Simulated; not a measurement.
NiAs in space group P6_3/mmc (No. 194; Ni on 4f, As on 2a, As on 2d) at seven volumes, plane-wave PAW r²SCAN, shape and atoms relaxed at each. One row is withheld.

```csv
V (Å³/atom),P (GPa)
13.048,14.74
13.478,8.98
13.909,4.06
14.339,0.00
14.769,?
15.199,-6.77
15.629,-9.43
```

Problem. Fit the shown pressures and predict the withheld one.

Solution. P = (3/2)B₀(x^(7/2) − x^(5/2))[1 + (3/4)(B′ − 4)(x − 1)] with x = (V₀/V)^(2/3). Least squares on the six rows gives V₀ = 14.331 Å³/atom, B₀ = 130 GPa, B′ = 4.08. At V = 14.769, x = 0.9801 and P = -3.68 GPa. The run itself gave -3.63 GPa.

The cell is a constructed one: a structure type filled with these elements; the Crystallography Open Database files this formula in space group No. 194, but the cells were not matched. Whether it is the stable phase at ambient conditions was not checked. The r²SCAN relaxation kept the symmetry of its start; its stability against distortions is not shown here. The workflow began spin-polarised and lost its moments.

Potentials: the later of the program's two PAW sets.
